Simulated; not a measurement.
A run. Input:

Input:
```yaml
crystal:
  lattice:
    - [6.4526115733, 0.0, 0.0]
    - [0.0, 3.6214586953, 0.0]
    - [0.0, 0.0, 4.963650904]
  atoms:
    - { symbol: Ti, position: [0.6760473945, 0.25, 0.3707250091] }
    - { symbol: Ti, position: [0.3239526055, 0.75, 0.6292749909] }
    - { symbol: Ti, position: [0.8239526055, 0.75, 0.8707250091] }
    - { symbol: Ti, position: [0.1760473945, 0.25, 0.1292749909] }
    - { symbol: Si, position: [0.5441352649, 0.25, 0.8536847771] }
    - { symbol: Si, position: [0.4558647351, 0.75, 0.1463152229] }
    - { symbol: Si, position: [0.9558647351, 0.75, 0.3536847771] }
    - { symbol: Si, position: [0.0441352649, 0.25, 0.6463152229] }
kpoints:
  mp_grid: { grid: [7, 11, 8] }
basis: { xc_grid: 2 }
hamiltonian:
  xc: pbesol
  pseudopotentials: { paw: { folder: ./paw }, kind: paw }
scf:
  occupations: { method: gaussian, width: 0.05 }
relax:
  f_tol: 0.002
  max_steps: 60
  cell: { stress_tol: 0.015 }
output: { eigenvalues: true }
```

Output (shortened):

```
Pseudopotential: Ti, paw, valence charge 12
Pseudopotential: Si, paw, valence charge 4
Functional definition: PBEsol
Crystal: 8 atoms, lattice volume = 115.990 Å³
Basis set: ecut = 420 eV, 2265 PW (Γ), exchange–correlation on 90×50×72 points (8 copies of the dense FFT grid, shifted against one another)
Bands: 40, of which v1, the nominal top of the filled ones, is band 32 counted from 1 (31 counted from 0)
Symmetry: 8 space group operations
Space group: Pnma (ITA 62), of the structure as read, at distance tolerance 4.9e-5 Å
k-points: 120 of 616
SCF iter   1: F=—  HF=-12389.156693 eV  |F-HF|=—  |Δ(HF+E_count)|=         —  Δρ=4.62e-2  dr2=2.41e0  ethr=3.10e-3  ⟨swp⟩=6.6  Hψ=19841  notcnv=0
preconditioner: auto → Kerker (q_TF=auto, 2.471 Å⁻¹)
SCF iter   2: F=—  HF=-12388.534255 eV  |F-HF|=—  |Δ(HF+E_count)|=   6.22e-1  Δρ=1.83e-2  dr2=3.27e-1  ethr=3.10e-3  ⟨swp⟩=3.2  Hψ=8335  notcnv=0  defer=297
SCF iter   3: F=—  HF=-12388.426900 eV  |F-HF|=—  |Δ(HF+E_count)|=   1.07e-1  Δρ=7.10e-3  dr2=4.93e-2  ethr=5.12e-4  ⟨swp⟩=2.1  Hψ=5929  notcnv=0  defer=297
SCF iter   4: F=—  HF=-12388.410009 eV  |F-HF|=—  |Δ(HF+E_count)|=   1.69e-2  Δρ=7.54e-4  dr2=6.56e-4  ethr=7.70e-5  ⟨swp⟩=2.0  Hψ=7086  notcnv=0  defer=297
SCF iter   5: F=—  HF=-12388.409810 eV  |F-HF|=—  |Δ(HF+E_count)|=   1.99e-4  Δρ=1.26e-4  dr2=2.24e-5  ethr=1.02e-6  ⟨swp⟩=2.0  Hψ=6425  notcnv=0  defer=297
SCF iter   6: F=—  HF=-12388.409821 eV  |F-HF|=—  |Δ(HF+E_count)|=   1.06e-5  Δρ=1.88e-5  dr2=4.42e-7  ethr=3.50e-8  ⟨swp⟩=2.0  Hψ=6274  notcnv=0  defer=297
SCF iter   7: F=-12388.409821 eV  HF=-12388.409821 eV  |F-HF|=2.26e-8  |Δ(HF+E_count)|=   7.12e-8  Δρ=5.68e-6  dr2=3.50e-8  ethr=1.56e-10  ⟨swp⟩=10.8  Hψ=20388  notcnv=0
SCF 1 converged in 7 iterations: F = -12388.409821 eV  dr2 = 3.50e-8
relax step   1: F+E_penalty+E_count = -12388.40982087 eV  Δ(F+E_penalty+E_count) = +0.000e0 eV  max|allowed force component| = 1.184e-2 eV/Å  Δτ_max = 0.0000 Å  P = +0.014 GPa  Ω = 115.990 Å³  (7 SCF iters, dr2 threshold 1.00e-7 eV, accepted)
Crystal: 8 atoms, lattice volume = 115.997 Å³
iter 1 solved again at ethr=7.93e-9 eV; its pass at ethr=3.10e-3 eV (dr2=5.07e-6 eV) is discarded
SCF iter   1: F=—  HF=-12388.409830 eV  |F-HF|=—  |Δ(HF+E_count)|=         —  Δρ=6.49e-5  dr2=6.30e-6  ethr=7.93e-9  ⟨swp⟩=2.7  Hψ=23404  notcnv=0
preconditioner: auto → Kerker (q_TF=auto, 2.471 Å⁻¹)
SCF iter   2: F=—  HF=-12388.409845 eV  |F-HF|=—  |Δ(HF+E_count)|=   1.41e-5  Δρ=3.51e-5  dr2=2.02e-6  ethr=7.93e-9  ⟨swp⟩=2.0  Hψ=6410  notcnv=0
SCF iter   3: F=—  HF=-12388.409844 eV  |F-HF|=—  |Δ(HF+E_count)|=   6.49e-7  Δρ=7.98e-6  dr2=1.06e-7  ethr=3.16e-9  ⟨swp⟩=2.0  Hψ=6589  notcnv=0
iter 4 did not close the SCF: its close was put off for the readings that it lacked (scf_convergence_deferred on its scf_iter line)
SCF iter   4: F=-12388.409844 eV  HF=-12388.409844 eV  |F-HF|=2.54e-9  |Δ(HF+E_count)|=   3.09e-8  Δρ=2.01e-6  dr2=4.46e-9  ethr=1.65e-10  ⟨swp⟩=2.0  Hψ=6714  notcnv=0
iter 5 did not close the SCF: its close was put off for the readings that it lacked (scf_convergence_deferred on its scf_iter line)
SCF iter   5: F=-12388.409844 eV  HF=-12388.409844 eV  |F-HF|=5.82e-11  |Δ(HF+E_count)|=   1.02e-9  Δρ=5.72e-7  dr2=2.63e-10  ethr=6.96e-12  ⟨swp⟩=2.4  Hψ=7381  notcnv=0
SCF iter   6: F=-12388.409844 eV  HF=-12388.409844 eV  |F-HF|=1.82e-12  |Δ(HF+E_count)|=  3.27e-11  Δρ=1.05e-7  dr2=1.07e-11  ethr=1.00e-12  ⟨swp⟩=2.0  Hψ=11616  notcnv=0
SCF 2 converged in 6 iterations: F = -12388.409844 eV  dr2 = 1.07e-11
relax step   2: F+E_penalty+E_count = -12388.40984383 eV  Δ(F+E_penalty+E_count) = -2.296e-5 eV  max|allowed force component| = 4.522e-3 eV/Å  Δτ_max = 0.0006 Å  P = +0.006 GPa  Ω = 115.997 Å³  energy of the carried Pulay correction = -1.256e-6 eV  (6 SCF …
Crystal: 8 atoms, lattice volume = 116.001 Å³
iter 1 solved again at ethr=2.05e-9 eV; its pass at ethr=3.10e-3 eV (dr2=1.31e-6 eV) is discarded
SCF iter   1: F=—  HF=-12388.409832 eV  |F-HF|=—  |Δ(HF+E_count)|=         —  Δρ=2.68e-5  dr2=1.59e-6  ethr=2.05e-9  ⟨swp⟩=2.2  Hψ=23240  notcnv=0
preconditioner: auto → Kerker (q_TF=auto, 2.471 Å⁻¹)
SCF iter   2: F=—  HF=-12388.409847 eV  |F-HF|=—  |Δ(HF+E_count)|=   1.51e-5  Δρ=1.47e-5  dr2=4.70e-7  ethr=2.05e-9  ⟨swp⟩=2.2  Hψ=6099  notcnv=0
SCF iter   3: F=—  HF=-12388.409847 eV  |F-HF|=—  |Δ(HF+E_count)|=   1.49e-7  Δρ=4.38e-6  dr2=3.69e-8  ethr=7.34e-10  ⟨swp⟩=2.0  Hψ=6660  notcnv=0
iter 4 did not close the SCF: its close was put off for the readings that it lacked (scf_convergence_deferred on its scf_iter line)
SCF iter   4: F=-12388.409847 eV  HF=-12388.409847 eV  |F-HF|=4.86e-10  |Δ(HF+E_count)|=   1.06e-8  Δρ=8.68e-7  dr2=9.18e-10  ethr=5.76e-11  ⟨swp⟩=2.0  Hψ=6712  notcnv=0
iter 5 did not close the SCF: its close was put off for the readings that it lacked (scf_convergence_deferred on its scf_iter line)
SCF iter   5: F=-12388.409847 eV  HF=-12388.409847 eV  |F-HF|=2.91e-11  |Δ(HF+E_count)|=  2.46e-10  Δρ=2.32e-7  dr2=5.48e-11  ethr=1.43e-12  ⟨swp⟩=2.3  Hψ=7018  notcnv=0
SCF iter   6: F=-12388.409847 eV  HF=-12388.409847 eV  |F-HF|=3.64e-12  |Δ(HF+E_count)|=  1.46e-11  Δρ=4.41e-8  dr2=2.47e-12  ethr=1.00e-12  ⟨swp⟩=2.0  Hψ=12302  notcnv=0
SCF 3 converged in 6 iterations: F = -12388.409847 eV  dr2 = 2.47e-12
relax step   3: F+E_penalty+E_count = -12388.40984728 eV  Δ(F+E_penalty+E_count) = -3.450e-6 eV  max|allowed force component| = 6.459e-4 eV/Å  Δτ_max = 0.0003 Å  P = -0.002 GPa  Ω = 116.001 Å³  energy of the carried Pulay correction = -1.878e-6 eV  (6 SCF …
Crystal: 8 atoms, lattice volume = 116.001 Å³
iter 1 solved again at ethr=7.45e-7 eV; its pass at ethr=3.10e-3 eV (dr2=4.77e-4 eV) is discarded
SCF iter   1: F=—  HF=-12388.409833 eV  |F-HF|=—  |Δ(HF+E_count)|=         —  Δρ=1.01e-6  dr2=9.84e-10  ethr=7.45e-7  ⟨swp⟩=3.0  Hψ=31574  notcnv=0
preconditioner: auto → Kerker (q_TF=auto, 2.471 Å⁻¹)
SCF iter   2: F=—  HF=-12388.409848 eV  |F-HF|=—  |Δ(HF+E_count)|=   1.52e-5  Δρ=5.62e-7  dr2=3.06e-10  ethr=1.54e-12  ⟨swp⟩=4.0  Hψ=12683  notcnv=0
SCF iter   3: F=—  HF=-12388.409848 eV  |F-HF|=—  |Δ(HF+E_count)|=  5.64e-11  Δρ=3.24e-7  dr2=9.65e-11  ethr=1.00e-12  ⟨swp⟩=1.0  Hψ=4800  notcnv=0
SCF iter   4: F=—  HF=-12388.409848 eV  |F-HF|=—  |Δ(HF+E_count)|=  1.27e-11  Δρ=2.06e-7  dr2=4.09e-11  ethr=1.00e-12  ⟨swp⟩=1.0  Hψ=4800  notcnv=0
iter 5 did not close the SCF: its close was put off for the readings that it lacked (scf_convergence_deferred on its scf_iter line)
SCF iter   5: F=-12388.409848 eV  HF=-12388.409848 eV  |F-HF|=3.64e-12  |Δ(HF+E_count)|=  7.28e-12  Δρ=8.05e-8  dr2=7.06e-12  ethr=1.00e-12  ⟨swp⟩=1.0  Hψ=4800  notcnv=0
iter 6 did not close the SCF: its close was put off for the readings that it lacked (scf_convergence_deferred on its scf_iter line)
SCF iter   6: F=-12388.409848 eV  HF=-12388.409848 eV  |F-HF|=3.64e-12  |Δ(HF+E_count)|=    0.00e0  Δρ=5.28e-8  dr2=3.01e-12  ethr=1.00e-12  ⟨swp⟩=1.0  Hψ=4800  notcnv=0
iter 7 did not close the SCF: its close was put off for the readings that it lacked (scf_convergence_deferred on its scf_iter line)
SCF iter   7: F=-12388.409848 eV  HF=-12388.409848 eV  |F-HF|=7.28e-12  |Δ(HF+E_count)|=  7.28e-12  Δρ=1.91e-8  dr2=3.61e-13  ethr=1.00e-12  ⟨swp⟩=1.0  Hψ=4800  notcnv=0
iter 8 did not close the SCF: its close was put off for the readings that it lacked (scf_convergence_deferred on its scf_iter line)
SCF iter   8: F=-12388.409848 eV  HF=-12388.409848 eV  |F-HF|=3.64e-12  |Δ(HF+E_count)|=  3.64e-12  Δρ=1.17e-8  dr2=1.41e-13  ethr=1.00e-12  ⟨swp⟩=1.0  Hψ=4800  notcnv=0
SCF iter   9: F=-12388.409848 eV  HF=-12388.409848 eV  |F-HF|=1.82e-12  |Δ(HF+E_count)|=    0.00e0  Δρ=2.32e-9  dr2=5.01e-15  ethr=1.00e-12  ⟨swp⟩=3.0  Hψ=15323  notcnv=0
SCF 4 converged in 9 iterations: F = -12388.409848 eV  dr2 = 5.01e-15
relax step   4: F+E_penalty+E_count = -12388.40984779 eV  Δ(F+E_penalty+E_count) = -5.089e-7 eV  max|allowed force component| = 6.461e-4 eV/Å  Δτ_max = 0.0000 Å  P = -0.002 GPa  Ω = 116.001 Å³  stress off target by 4.70e-3 GPa  SCF on the basis re-selected at …
basis re-selected at this cell: Δ(F+E_penalty+E_count) = -5.089e-7 eV, ΔP =  0.000 GPa vs the last step
the relaxation is at rest under the 8 symmetry operations that the run kept from its start: a minimum is not shown …
SCF converged after 9 iterations
Stability not checked: this state was not tested for a lower state beside it, because too few of the mixer's solves of this state at the end of the SCF gave a …
Free energy (F): -12388.409848 eV
Harris-Foulkes:  -12388.409848 eV  (|F-HF|=1.82e-12)
Internal energy: -12388.407184 eV  (E = F + TS)
E sigma→0 (E₀):  -12388.408516 eV
Entropy (-TS):   -0.002664 eV (-0.333 meV/atom)
Fermi energy:    13.087728 eV
--- Per-component energies (eV) ---
  E_band       = -531.725981
  E_kinetic    = 1299.836094
  E_local      = -3900.840297  (includes V_loc(G=0)·N_el)
  E_nonlocal   = 341.503199
  E_hartree    = 1605.282824
  E_xc         = -694.279921
  E_vxc        = -783.774927  (∫ρ·V_xc dr)
  E_paw        = -6060.007860  (= ΣΔE_a)
  E_vpaw       = -699.015516  (= ΣTr[D̂ρ^β])
  E_aug_tail   = -0.000184  (compensation charges beyond the density's cutoff)
  E_ewald      = -4980.584819
  E_core_change = 0.683781  (= ΣΔE_core)
  E_smearing   = -0.002664  (= −TS)
  E_closure    =  0.000000  (closes the sum)
  Σ components = -12388.409848   (vs F -12388.409848, Δ=0.00e0)
  [band-id]    e_kinetic+e_local+e_nonlocal+2·e_hartree+e_vxc+e_vpaw+e_augmentation_tail = -531.725984   (vs E_band -531.725981, Δ=-2.82e-6)
--- Forces (eV/Å), atoms counted from 1 ---
  atom   1  Ti     0.00015720     0.00000000    -0.00003641
  atom   2  Ti    -0.00015720     0.00000000     0.00003641
  atom   3  Ti    -0.00015720     0.00000000    -0.00003641
  atom   4  Ti     0.00015720     0.00000000     0.00003641
  atom   5  Si     0.00000213     0.00000000     0.00064606
  atom   6  Si    -0.00000213     0.00000000    -0.00064606
  atom   7  Si    -0.00000213     0.00000000     0.00064606
  atom   8  Si     0.00000213     0.00000000    -0.00064606
  max |Σ_I F_I| component: 6.61e-18 eV/Å
--- Stress (GPa, compression-positive) ---
        0.003333       0.000000       0.000000
        0.000000      -0.004425       0.000000
        0.000000       0.000000      -0.004695
  P = ⅓ Tr σ = -0.0019 GPa (-0.019 kbar)
--- Band table (eV; the first three rows and the last of 120) ---
  k-point 0: bands = ["-43.3741", "-43.3533", "-43.3421", "-43.3329", "-19.8724", "-19.8702", "-19.8349", "-19.8060", "-19.7969", "-19.7676", "-19.7547", "-19.7223", "-19.6887", "-19.6882", "-19.6708", "-19.6397", "1.1650", "2.8420", "6.4152", "6.6669", …
  k-point 1: bands = ["-43.3730", "-43.3525", "-43.3435", "-43.3336", "-19.8823", "-19.8588", "-19.8235", "-19.8084", "-19.8028", "-19.7624", "-19.7522", "-19.7255", "-19.6924", "-19.6912", "-19.6708", "-19.6433", "1.2422", "2.8158", "6.3403", "6.7588", …
  k-point 2: bands = ["-43.3696", "-43.3502", "-43.3471", "-43.3356", "-19.8875", "-19.8418", "-19.8300", "-19.7982", "-19.7939", "-19.7603", "-19.7450", "-19.7347", "-19.7036", "-19.6983", "-19.6706", "-19.6525", "1.4627", "2.7147", "6.1899", "6.9587", …
  k-point 119: bands = ["-43.3490", "-43.3490", "-43.3466", "-43.3466", "-19.8792", "-19.8792", "-19.8685", "-19.8685", "-19.7765", "-19.7765", "-19.7537", "-19.7537", "-19.6844", "-19.6844", "-19.6740", "-19.6740", "4.1742", "4.1742", "4.9291", "4.9291", …
--- Relaxed structure (3 steps of the walk, 3 accepted, 1 SCFs on fresh bases) ---
  F+E_penalty+E_count = -12388.40984779 eV   max|allowed force component| = 6.461e-4 eV/Å   (the final SCF, on the basis selected at the relaxed cell)
  cell:  # Å, volume = 116.0009 Å³
    - [6.453702097941076, 0.0, 0.0]
    - [0.0, 3.6208398008312725, 0.0]
    - [0.0, 0.0, 4.964127860063109]
  atoms:
    - { symbol: Ti, position: [0.6760404133028017, 0.24999999999999997, 0.37067901996786107] }
    - { symbol: Ti, position: [0.32395958669719815, 0.75, 0.6293209800321388] }
    - { symbol: Ti, position: [0.8239595866971983, 0.75, 0.8706790199678611] }
    - { symbol: Ti, position: [0.17604041330280187, 0.24999999999999997, 0.1293209800321388] }
    - { symbol: Si, position: [0.5442170224481908, 0.24999999999999997, 0.853527368802984] }
    - { symbol: Si, position: [0.45578297755180924, 0.75, 0.14647263119701578] }
    - { symbol: Si, position: [0.9557829775518093, 0.75, 0.3535273688029842] }
    - { symbol: Si, position: [0.04421702244819083, 0.24999999999999997, 0.6464726311970157] }
```

Cost: roughly 80 core-seconds on shared cores.

The workflow started from a Materials Project entry (that database holds measured and hypothetical structures alike); the Crystallography Open Database copy checked does not list it. COD files the formula under space group No. 25. Whether it is the stable phase at ambient conditions was not checked. Symmetry was held in the PBEsol relaxation; its stability against distortions is not shown here. The run is not spin-polarised.

Potentials: the earlier of the program's two PAW sets. The files were generated under PBE; for other functionals the program regenerates the frozen cores, and for LDA and PBEsol the local potential too.

The program is a plane-wave DFT code.
